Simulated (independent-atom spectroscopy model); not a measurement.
## PrAl₂Ag: ion backscattering

Material: PrAl₂Ag, density 6.069 g/cm³ (from a DFT-relaxed cell). Simulated ion backscattering from a thin film (Rutherford cross sections with L'Ecuyer screening, mean atomic weights, no energy loss or resonances); ideal resolution, and atoms about as light as the ion give no peak.

Input settings:

```yaml
task: "rbs"
elements: ["Pr", "Al", "Ag"]
counts: [1, 2, 1]
density: 6.069   # g/cm^3
ion: "H"
ion_energy: 0.1   # MeV
scattering_angle: 160   # deg
```

Conditions: 0.1 MeV ¹H ions, scattering angle 160°.

| energy (keV) | assignment | relative intensity | kinematic factor | cross section (b/sr) |
| --- | --- | --- | --- | --- |
| 86.5 | Al | 10.8 | 0.8651 | 22.9 |
| 96.4 | Ag | 65.6 | 0.9644 | 279 |
| 97.3 | Pr | 100.0 | 0.9726 | 425 |
